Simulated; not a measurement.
An input:

Input:
```yaml
crystal:
  lattice:
    - [-1.5775, 1.5775, 1.5775]
    - [1.5775, -1.5775, 1.5775]
    - [1.5775, 1.5775, -1.5775]
  atoms:
    - { symbol: W, position: [0.0, 0.0, 0.0] }
kpoints:
  mp_grid: { grid: [18, 18, 18] }
basis: { xc_grid: 2 }
hamiltonian:
  xc: pbesol
  pseudopotentials: { paw: { folder: ./paw }, kind: paw }
scf:
  occupations: { method: gaussian, width: 0.1 }
relax:
  f_tol: 0.01
  max_steps: 60
  cell: { stress_tol: 0.015 }
output: { eigenvalues: true }
```

How many symmetry operations and irreducible k-points will the run report?

48 operations, 195 of 5832 k-points.

With a cutoff of 420 eV, how many plane waves at Γ?

321.

It took roughly 8 core-seconds on shared server cores.

Space group Im-3m (bcc (W type)). Symmetry was held in the PBEsol relaxation. No spin polarisation was allowed. Scalar-relativistic: spin–orbit coupling is off unless named, which matters more the heavier the elements.

Potentials: the earlier of the program's two PAW sets. The files were generated under PBE; for other functionals the program regenerates the frozen cores, and for LDA and PBEsol the local potential too.

The program is a plane-wave DFT code.
